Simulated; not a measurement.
Input:

Input:
```yaml
crystal:
  lattice:
    - [5.4905502172, 0.0, 0.0]
    - [-2.7452751086, 4.7549559688, 0.0]
    - [0.0, 0.0, 4.3329039252]
  atoms:
    - { symbol: Tc, position: [0.8385089526, 0.1614910474, 0.75] }
    - { symbol: Tc, position: [0.1614910474, 0.8385089526, 0.25] }
    - { symbol: Tc, position: [0.6770179052, 0.8385089526, 0.25] }
    - { symbol: Tc, position: [0.3229820948, 0.1614910474, 0.75] }
    - { symbol: Tc, position: [0.8385089526, 0.6770179052, 0.75] }
    - { symbol: Tc, position: [0.1614910474, 0.3229820948, 0.25] }
    - { symbol: Ir, position: [0.6666666667, 0.3333333333, 0.25] }
    - { symbol: Ir, position: [0.3333333333, 0.6666666667, 0.75] }
kpoints:
  mp_grid: { grid: [9, 9, 10] }
hamiltonian:
  xc: r2scan
  pseudopotentials: { kind: paw }
scf:
  occupations: { method: gaussian, width: 0.1 }
relax:
  f_tol: 0.01
  max_steps: 60
  cell: { stress_tol: 0.015 }
output: { eigenvalues: true }
```

Output (shortened):

```
Pseudopotential: Tc, paw, valence charge 15
Pseudopotential: Ir, paw, valence charge 17
Functional definition: r2SCAN
Crystal: 8 atoms, lattice volume = 113.121 Å³
Basis set: ecut = 500 eV, 2877 PW (Γ), exchange–correlation on 180×180×128 points (64 copies of the dense FFT grid, shifted against one another)
Bands: 75, of which v1, the nominal top of the filled ones, is band 62 counted from 1 (61 counted from 0)
Symmetry: 24 space group operations
Space group: P63/mmc (ITA 194), of the structure as read, at distance tolerance 4.8e-5 Å
k-points: 72 of 810
SCF iter   1: F=—  HF=-56361.523162 eV  |F-HF|=—  |Δ(HF+E_count)|=         —  Δρ=1.21e-1  dr2=3.94e1  dr2_τ=2.02e0  ethr=3.10e-3  ⟨swp⟩=4.9  Hψ=16560  notcnv=0
preconditioner: auto → Kerker (q_TF=auto, 2.770 Å⁻¹)
SCF iter   2: F=—  HF=-56357.387184 eV  |F-HF|=—  |Δ(HF+E_count)|=    4.14e0  Δρ=5.80e-2  dr2=5.05e0  dr2_τ=4.17e0  ethr=3.10e-3  ⟨swp⟩=2.8  Hψ=11030  notcnv=0  defer=318
SCF iter   3: F=—  HF=-56357.180268 eV  |F-HF|=—  |Δ(HF+E_count)|=   2.07e-1  Δρ=2.42e-2  dr2=1.06e0  dr2_τ=5.70e-2  ethr=3.10e-3  ⟨swp⟩=2.0  Hψ=7360  notcnv=0  defer=347
SCF iter   4: F=—  HF=-56357.066214 eV  |F-HF|=—  |Δ(HF+E_count)|=   1.14e-1  Δρ=7.41e-3  dr2=1.98e-1  dr2_τ=1.05e-2  ethr=8.52e-4  ⟨swp⟩=2.1  Hψ=8607  notcnv=0  defer=409
SCF iter   5: F=—  HF=-56357.047850 eV  |F-HF|=—  |Δ(HF+E_count)|=   1.84e-2  Δρ=3.16e-3  dr2=1.83e-2  dr2_τ=3.88e-3  ethr=1.60e-4  ⟨swp⟩=2.0  Hψ=7138  notcnv=0  defer=409
SCF iter   6: F=—  HF=-56357.045980 eV  |F-HF|=—  |Δ(HF+E_count)|=   1.87e-3  Δρ=3.97e-4  dr2=1.90e-4  dr2_τ=5.24e-5  ethr=1.48e-5  ⟨swp⟩=1.8  Hψ=6672  notcnv=0  defer=409
SCF iter   7: F=—  HF=-56357.046064 eV  |F-HF|=—  |Δ(HF+E_count)|=   8.41e-5  Δρ=1.44e-4  dr2=2.66e-5  dr2_τ=1.92e-6  ethr=1.53e-7  ⟨swp⟩=2.0  Hψ=7169  notcnv=0  defer=409
SCF iter   8: F=—  HF=-56357.046075 eV  |F-HF|=—  |Δ(HF+E_count)|=   1.09e-5  Δρ=2.22e-5  dr2=4.62e-7  dr2_τ=6.01e-8  ethr=2.14e-8  ⟨swp⟩=2.0  Hψ=7475  notcnv=0  defer=409
SCF iter   9: F=-56357.046075 eV  HF=-56357.046075 eV  |F-HF|=1.34e-8  |Δ(HF+E_count)|=   4.89e-7  Δρ=4.90e-6  dr2=2.02e-8  dr2_τ=3.73e-9  ethr=8.06e-11  ⟨swp⟩=10.0  Hψ=22190  notcnv=0
SCF 1 converged in 9 iterations: F = -56357.046075 eV  dr2 = 2.02e-8
relax step   1: F+E_penalty+E_count = -56357.04607501 eV  Δ(F+E_penalty+E_count) = +0.000e0 eV  max|allowed force component| = 4.741e-2 eV/Å  Δτ_max = 0.0000 Å  P = -0.003 GPa  Ω = 113.121 Å³  (9 SCF iters, dr2 threshold 1.00e-7 eV, accepted)
Crystal: 8 atoms, lattice volume = 113.190 Å³
iter 1 solved again at ethr=1.27e-6 eV; its pass at ethr=3.10e-3 eV (dr2=1.58e-3 eV) is discarded
SCF iter   1: F=—  HF=-56357.042416 eV  |F-HF|=—  |Δ(HF+E_count)|=         —  Δρ=8.13e-4  dr2=1.40e-3  dr2_τ=1.82e-2  ethr=1.27e-6  ⟨swp⟩=1.8  Hψ=15791  notcnv=0
preconditioner: auto → Kerker (q_TF=auto, 2.770 Å⁻¹)
SCF iter   2: F=—  HF=-56357.046513 eV  |F-HF|=—  |Δ(HF+E_count)|=   4.10e-3  Δρ=3.78e-4  dr2=5.39e-4  dr2_τ=2.96e-5  ethr=1.13e-6  ⟨swp⟩=2.0  Hψ=9357  notcnv=0
SCF iter   3: F=—  HF=-56357.046483 eV  |F-HF|=—  |Δ(HF+E_count)|=   2.98e-5  Δρ=3.40e-4  dr2=2.28e-4  dr2_τ=6.78e-5  ethr=4.34e-7  ⟨swp⟩=2.0  Hψ=7316  notcnv=0
SCF iter   4: F=—  HF=-56357.046461 eV  |F-HF|=—  |Δ(HF+E_count)|=   2.25e-5  Δρ=9.58e-5  dr2=2.13e-5  dr2_τ=1.83e-6  ethr=1.84e-7  ⟨swp⟩=2.2  Hψ=7071  notcnv=0
SCF iter   5: F=—  HF=-56357.046447 eV  |F-HF|=—  |Δ(HF+E_count)|=   1.36e-5  Δρ=3.81e-5  dr2=9.21e-7  dr2_τ=7.74e-8  ethr=1.72e-8  ⟨swp⟩=2.0  Hψ=7537  notcnv=0
SCF iter   6: F=-56357.046447 eV  HF=-56357.046447 eV  |F-HF|=1.42e-8  |Δ(HF+E_count)|=   1.01e-7  Δρ=5.66e-6  dr2=2.58e-8  dr2_τ=3.95e-9  ethr=1.13e-10  ⟨swp⟩=3.0  Hψ=19307  notcnv=0
SCF 2 converged in 6 iterations: F = -56357.046447 eV  dr2 = 2.58e-8
relax step   2: F+E_penalty+E_count = -56357.04644721 eV  Δ(F+E_penalty+E_count) = -3.722e-4 eV  max|allowed force component| = 1.040e-3 eV/Å  Δτ_max = 0.0032 Å  P = -0.119 GPa  Ω = 113.190 Å³  energy of the carried Pulay correction = -4.163e-5 eV  (6 SCF …
Crystal: 8 atoms, lattice volume = 113.112 Å³
iter 1 solved again at ethr=2.64e-8 eV; its pass at ethr=3.10e-3 eV (dr2=3.27e-5 eV) is discarded
SCF iter   1: F=—  HF=-56357.046382 eV  |F-HF|=—  |Δ(HF+E_count)|=         —  Δρ=1.11e-4  dr2=3.14e-5  dr2_τ=1.64e-4  ethr=2.64e-8  ⟨swp⟩=2.0  Hψ=19942  notcnv=0
preconditioner: auto → Kerker (q_TF=auto, 2.770 Å⁻¹)
SCF iter   2: F=—  HF=-56357.046496 eV  |F-HF|=—  |Δ(HF+E_count)|=   1.14e-4  Δρ=4.97e-5  dr2=3.76e-6  dr2_τ=3.17e-6  ethr=2.53e-8  ⟨swp⟩=2.0  Hψ=9012  notcnv=0
SCF iter   3: F=—  HF=-56357.046496 eV  |F-HF|=—  |Δ(HF+E_count)|=   5.54e-8  Δρ=2.05e-5  dr2=1.03e-6  dr2_τ=4.96e-8  ethr=3.03e-9  ⟨swp⟩=1.7  Hψ=5629  notcnv=0
SCF iter   4: F=—  HF=-56357.046496 eV  |F-HF|=—  |Δ(HF+E_count)|=   5.64e-8  Δρ=8.91e-6  dr2=1.24e-7  dr2_τ=6.00e-8  ethr=8.34e-10  ⟨swp⟩=2.0  Hψ=7516  notcnv=0
SCF iter   5: F=-56357.046495 eV  HF=-56357.046496 eV  |F-HF|=9.39e-9  |Δ(HF+E_count)|=   1.77e-8  Δρ=4.20e-6  dr2=1.91e-8  dr2_τ=2.58e-9  ethr=5.09e-11  ⟨swp⟩=4.0  Hψ=16734  notcnv=0
SCF 3 converged in 5 iterations: F = -56357.046495 eV  dr2 = 1.91e-8
relax step   3: F+E_penalty+E_count = -56357.04649550 eV  Δ(F+E_penalty+E_count) = -4.829e-5 eV  max|allowed force component| = 2.718e-3 eV/Å  Δτ_max = 0.0000 Å  P = +0.118 GPa  Ω = 113.112 Å³  energy of the carried Pulay correction = +5.055e-6 eV  (5 SCF …
Crystal: 8 atoms, lattice volume = 113.150 Å³
iter 1 solved again at ethr=9.29e-9 eV; its pass at ethr=3.10e-3 eV (dr2=1.15e-5 eV) is discarded
SCF iter   1: F=—  HF=-56357.046457 eV  |F-HF|=—  |Δ(HF+E_count)|=         —  Δρ=5.77e-5  dr2=1.11e-5  dr2_τ=6.15e-5  ethr=9.29e-9  ⟨swp⟩=2.0  Hψ=19227  notcnv=0
preconditioner: auto → Kerker (q_TF=auto, 2.770 Å⁻¹)
SCF iter   2: F=—  HF=-56357.046488 eV  |F-HF|=—  |Δ(HF+E_count)|=   3.09e-5  Δρ=2.80e-5  dr2=1.74e-6  dr2_τ=6.24e-7  ethr=8.96e-9  ⟨swp⟩=2.9  Hψ=10516  notcnv=0
SCF iter   3: F=—  HF=-56357.046488 eV  |F-HF|=—  |Δ(HF+E_count)|=   9.20e-8  Δρ=1.45e-5  dr2=8.92e-7  dr2_τ=5.62e-8  ethr=1.41e-9  ⟨swp⟩=1.2  Hψ=5554  notcnv=0
SCF iter   4: F=-56357.046488 eV  HF=-56357.046488 eV  |F-HF|=1.47e-8  |Δ(HF+E_count)|=   1.29e-7  Δρ=4.65e-6  dr2=2.71e-8  dr2_τ=1.59e-8  ethr=3.73e-11  ⟨swp⟩=3.0  Hψ=20616  notcnv=0
SCF 4 converged in 4 iterations: F = -56357.046488 eV  dr2 = 2.71e-8
relax step   4: F+E_penalty+E_count = -56357.04648787 eV  Δ(F+E_penalty+E_count) = +7.626e-6 eV  max|allowed force component| = 1.221e-4 eV/Å  Δτ_max = 0.0001 Å  P = -0.001 GPa  Ω = 113.150 Å³  energy of the carried Pulay correction = -1.771e-5 eV  (4 SCF …
Crystal: 8 atoms, lattice volume = 113.150 Å³
iter 1 solved again at ethr=4.35e-8 eV; its pass at ethr=3.10e-3 eV (dr2=5.39e-5 eV) is discarded
SCF iter   1: F=—  HF=-56357.046512 eV  |F-HF|=—  |Δ(HF+E_count)|=         —  Δρ=5.07e-6  dr2=2.75e-8  dr2_τ=1.77e-8  ethr=4.35e-8  ⟨swp⟩=3.9  Hψ=31651  notcnv=0
preconditioner: auto → Kerker (q_TF=auto, 2.770 Å⁻¹)
SCF iter   2: F=—  HF=-56357.046512 eV  |F-HF|=—  |Δ(HF+E_count)|=   4.69e-7  Δρ=2.84e-6  dr2=1.45e-8  dr2_τ=1.72e-9  ethr=2.22e-11  ⟨swp⟩=2.8  Hψ=10329  notcnv=0
SCF iter   3: F=—  HF=-56357.046512 eV  |F-HF|=—  |Δ(HF+E_count)|=  8.22e-10  Δρ=1.50e-6  dr2=4.42e-9  dr2_τ=4.07e-10  ethr=1.17e-11  ⟨swp⟩=1.4  Hψ=5464  notcnv=0
SCF iter   4: F=—  HF=-56357.046512 eV  |F-HF|=—  |Δ(HF+E_count)|=  3.71e-10  Δρ=3.74e-7  dr2=4.00e-10  dr2_τ=2.34e-11  ethr=3.56e-12  ⟨swp⟩=2.0  Hψ=7333  notcnv=0
SCF iter   5: F=-56357.046512 eV  HF=-56357.046512 eV  |F-HF|=2.18e-11  |Δ(HF+E_count)|=  2.91e-11  Δρ=8.23e-8  dr2=6.05e-12  dr2_τ=4.95e-12  ethr=1.00e-12  ⟨swp⟩=5.0  Hψ=25283  notcnv=0
SCF 5 converged in 5 iterations: F = -56357.046512 eV  dr2 = 6.05e-12
relax step   5: F+E_penalty+E_count = -56357.04651178 eV  Δ(F+E_penalty+E_count) = -2.391e-5 eV  max|allowed force component| = 3.158e-5 eV/Å  Δτ_max = 0.0000 Å  P = -0.001 GPa  Ω = 113.150 Å³  stress off target by 1.25e-3 GPa  SCF on the basis re-selected at …
basis re-selected at this cell: Δ(F+E_penalty+E_count) = -2.391e-5 eV, ΔP = +0.000 GPa vs the last step
the relaxation is at rest under the 24 symmetry operations that the run kept from its start: a minimum is not shown …
SCF converged after 5 iterations
Stability not checked: this state was not tested for a lower state beside it, because too few of the mixer's solves of this state at the end of the SCF gave a …
Free energy (F): -56357.046512 eV
Harris-Foulkes:  -56357.046512 eV  (|F-HF|=2.18e-11)
Internal energy: -56357.010982 eV  (E = F + TS)
E sigma→0 (E₀):  -56357.028747 eV
Entropy (-TS):   -0.035530 eV (-4.441 meV/atom)
Fermi energy:    23.237489 eV
--- Per-component energies (eV) ---
  E_band       = -565.098706
  E_kinetic    = 4986.690097
  E_local      = -9211.672546  (includes V_loc(G=0)·N_el)
  E_nonlocal   = 1855.542677
  E_hartree    = 2740.706088
  E_xc         = -1919.084962
  E_vxc        = -2661.864146  (∫ρ·V_xc dr)
  E_paw        = -38265.855582  (= ΣΔE_a)
  E_vpaw       = -1191.482997  (= ΣTr[D̂ρ^β])
  E_aug_tail   = -0.000217  (compensation charges beyond the density's cutoff)
  E_vtau       = 176.276414  (kinetic-family band-sum trace: ∫τ·v_τ [+ j·A + Jᵃ·Aᵃ] dr)
  E_ewald      = -16541.241500
  E_core_change = -2.095037  (= ΣΔE_core)
  E_smearing   = -0.035530  (= −TS)
  E_closure    = 0.000000  (closes the sum)
  Σ components = -56357.046512   (vs F -56357.046512, Δ=0.00e0)
  [band-id]    e_kinetic+e_local+e_nonlocal+2·e_hartree+e_vxc+e_vpaw+e_augmentation_tail+e_vtau = -565.098543   (vs E_band -565.098706, Δ=1.63e-4)
--- Forces (eV/Å), atoms counted from 1 ---
  atom   1  Tc     0.00002735    -0.00001579     0.00000000
  atom   2  Tc    -0.00002735     0.00001579     0.00000000
  atom   3  Tc     0.00002735     0.00001579     0.00000000
  atom   4  Tc    -0.00002735    -0.00001579     0.00000000
  atom   5  Tc     0.00000000     0.00003158     0.00000000
  atom   6  Tc     0.00000000    -0.00003158     0.00000000
  atom   7  Ir     0.00000000     0.00000000     0.00000000
  atom   8  Ir     0.00000000     0.00000000     0.00000000
  max |Σ_I F_I| component: 9.25e-18 eV/Å
--- Stress (GPa, compression-positive) ---
       -0.001251       0.000000       0.000000
        0.000000      -0.001251       0.000000
        0.000000       0.000000       0.000922
  P = ⅓ Tr σ = -0.0005 GPa (-0.005 kbar)
--- Band table (eV; the first three rows and the last of 72) ---
  k-point 0: bands = ["-70.9347", "-70.9343", "-45.7703", "-45.5930", "-45.5930", "-45.5464", "-45.4832", "-45.4832", "-27.2151", "-27.2151", "-27.2101", "-27.2041", "-27.2041", "-27.1998", "-17.5714", "-17.5432", "-17.2858", "-17.1725", "-17.1725", …
  k-point 1: bands = ["-70.9347", "-70.9343", "-45.7649", "-45.5903", "-45.5903", "-45.5520", "-45.4859", "-45.4859", "-27.2150", "-27.2150", "-27.2096", "-27.2045", "-27.2045", "-27.1999", "-17.5676", "-17.5416", "-17.2671", "-17.2663", "-17.2663", …
  k-point 2: bands = ["-70.9347", "-70.9344", "-45.7494", "-45.5825", "-45.5825", "-45.5682", "-45.4937", "-45.4937", "-27.2148", "-27.2148", "-27.2082", "-27.2058", "-27.2058", "-27.2002", "-17.5574", "-17.5364", "-17.3438", "-17.3438", "-17.2131", …
  k-point 71: bands = ["-70.9345", "-70.9345", "-45.6224", "-45.6224", "-45.5766", "-45.5766", "-45.5381", "-45.5381", "-27.2084", "-27.2084", "-27.2064", "-27.2064", "-27.2009", "-27.2009", "-17.3648", "-17.3648", "-17.3216", "-17.3216", "-17.3200", …
--- Relaxed structure (4 steps of the walk, 4 accepted, 1 SCFs on fresh bases) ---
  F+E_penalty+E_count = -56357.04651178 eV   max|allowed force component| = 3.158e-5 eV/Å   (the final SCF, on the basis selected at the relaxed cell)
  cell:  # Å, volume = 113.1500 Å³
    - [5.491441842157818, 0.0, 0.0]
    - [-2.745720921078909, 4.7557281387134855, 0.0]
    - [0.0, 0.0, 4.332623899047382]
  atoms:
    - { symbol: Tc, position: [0.8388278623022857, 0.1611721376977143, 0.7500000000000002] }
    - { symbol: Tc, position: [0.16117213769771438, 0.8388278623022859, 0.25] }
    - { symbol: Tc, position: [0.6776557246045716, 0.8388278623022859, 0.25] }
    - { symbol: Tc, position: [0.3223442753954286, 0.1611721376977143, 0.7500000000000002] }
    - { symbol: Tc, position: [0.8388278623022858, 0.6776557246045716, 0.7500000000000002] }
    - { symbol: Tc, position: [0.1611721376977143, 0.3223442753954286, 0.25] }
    - { symbol: Ir, position: [0.6666666666666667, 0.33333333333333337, 0.25] }
    - { symbol: Ir, position: [0.33333333333333337, 0.6666666666666669, 0.7500000000000002] }
```

Cost: very roughly 110 core-seconds on shared cores.

Space group P6_3/mmc. The workflow started from a Materials Project entry (that database holds measured and hypothetical structures alike); the Crystallography Open Database copy checked does not list it. With Tc and Ir taken as one species the atoms lie close to a plain hcp lattice, which has a smaller cell and the same space group type, so it may be an ordered model of a mixed-site phase. Its standing as an ambient phase is unchecked. Symmetry was held in the r²SCAN relaxation; whether a distortion lowers the energy is not shown. No spin polarisation was allowed. Scalar-relativistic: spin–orbit coupling is off unless named, which matters more the heavier the elements.

Potentials: the later of the program's two PAW sets.

The program is a plane-wave DFT code.
